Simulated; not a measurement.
LaAgSO: reading a single point

```
CELL_PARAMETERS angstrom
4.07865 -0.04317 0.03196
-0.04317 4.29214 -0.01655
0.06811 -0.03528 8.85852
ATOMIC_POSITIONS crystal
O 0.25894 0.76033 0.99921
O 0.74822 0.23428 0.00107
S 0.28063 0.24065 0.66539
S 0.71851 0.77440 0.33618
La 0.25264 0.24164 0.13897
La 0.76360 0.73960 0.83564
Ag 0.25567 0.76554 0.51253
Ag 0.73226 0.24721 0.50645
```

The numbers come from plane-wave PAW DFT: r2SCAN, no spin polarisation, 500 eV, 5×4×2 (shifted by 0, 0.5, 0.5 steps) k points, cold occupations (width 0.0567 eV). Nothing was relaxed.

**Band edges.** Within 0.7 eV of the edges, the states project mainly on S p (60 %) and Ag d (25 %) below the gap and on La f (29 %), La d (27 %) and Ag s (15 %) above it.
**Contacts.** S–Ag at 2.30 Å: least valence density 0.63 e/Å³ and ELF 0.28 there. O–La at 2.35 Å: least valence density 0.49 e/Å³ and ELF 0.24 there. Ag–Ag at 2.81 Å: least valence density 0.24 e/Å³ and ELF 0.12 there. These are pseudo-fields; inside the PAW spheres they differ from the all-electron ones.
**Formation energy.** -2.06 eV an atom against the elements' usual phases (free molecules for gases, crystals otherwise, with no correction for O₂ or N₂), so it is bound against them; other compounds may still compete. Relaxing would lower it.
**Forces.** The largest is on La6: 3.05 eV/Å, components (-0.07, 0.17, 3.04). It makes 54° with the line to a nearest neighbour, O1 at 2.50 Å.
**Stress.** The pressure is -1.8 GPa (compression positive), so with the atoms held at these fractions the cell would first shrink; the forces are large, so a full relaxation may end otherwise. The principal stresses -6.0, -2.5, 3.1 GPa differ, so its shape would change too.
**Electronic structure.** The gap on the k mesh is 2.15 eV; the mesh may miss the band edges, so the true gap of this level can be smaller.

Origin: a known structure type with other elements, at an estimated volume, so it need not be a known compound. Caveats: an odd or shifted mesh can miss the band edges, so this level's true gap may be smaller; atoms or cell far from equilibrium; f levels without a U or exact exchange are poorly placed.

The run behind this (8 atoms in its input) took 51 s (wall time) on one thread (processor not recorded). The program was a development build.
